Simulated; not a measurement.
The relaxed structure here is a generated cell of Ge2W: the first start was made by a random draw of sites in a space group, and the end was not matched to a known phase here, so it may be hypothetical.

The end point of a relaxation of Ge2W. Space group Pmmm (No. 47). Method: r2SCAN (plane waves to 500 eV, PAW, scalar-relativistic).

```cif
data_Ge2W
_chemical_formula_sum 'Ge2 W1'
_space_group_name_H-M_alt 'Pmmm'
_space_group_IT_number 47
_space_group_name_Hall '-P 2 2'
_cell_length_a 2.58082
_cell_length_b 4.90477
_cell_length_c 5.22611
_cell_angle_alpha 90.000
_cell_angle_beta 90.000
_cell_angle_gamma 90.000
loop_
_space_group_symop_operation_xyz
  'x, y, z'
  '-x, -y, -z'
  '-x, -y, z'
  'x, y, -z'
  'x, -y, -z'
  '-x, y, z'
  '-x, y, -z'
  'x, -y, z'
loop_
_atom_site_label
_atom_site_type_symbol
_atom_site_symmetry_multiplicity
_atom_site_Wyckoff_symbol
_atom_site_fract_x
_atom_site_fract_y
_atom_site_fract_z
_atom_site_occupancy
Ge1 Ge 1 b 0.50000 0.00000 0.00000 1
Ge2 Ge 1 d 0.50000 0.00000 0.50000 1
W1 W 1 h 0.50000 0.50000 0.50000 1
```

| Item | Result |
|---|---|
| Volume per atom | 22.05 Å³ |
| Band gap | zero (metallic) |
| Density of states at the Fermi level | about 0.92 states/eV/atom (0.05 eV Fermi–Dirac broadening, 18×10×9 k-mesh) |
| Shortest distances | Ge–W 2.45 Å; Ge–Ge 2.58 Å; W–W 2.58 Å |
| k-mesh | 18×10×9 |

Band energies at high-symmetry points (eV from the Fermi level; labels of this space group; no spin-orbit coupling), from −5 eV up to 3.2 eV:

| point | energies |
|---|---|
| Γ | -4.49 -3.38 -1.14 -0.96 0.89 2.34 |
| X | -3.42 -2.94 -2.29 -1.80 -1.70 0.54 0.77 1.49 |
| S | -3.35 -2.62 -2.51 -2.21 -2.18 0.15 0.87 2.18 2.54 |
| Y | -3.94 -2.60 1.02 2.01 2.21 3.11 |
| Z | -4.44 -2.60 -2.51 -1.21 0.65 1.10 1.59 2.14 |
| U | -4.34 -3.95 -2.92 -1.83 -0.02 0.88 1.68 |
| R | -3.56 -3.18 -2.36 0.49 0.86 1.31 1.59 2.83 |
| T | -3.92 -2.85 -1.44 -0.56 1.02 3.12 3.12 |

No spin polarisation in the result. A magnetic state may lie lower.

The run could not lose the symmetry of its start, so the end can be a saddle point.

All atoms sit on sites fixed by symmetry, so only the cell could relax.
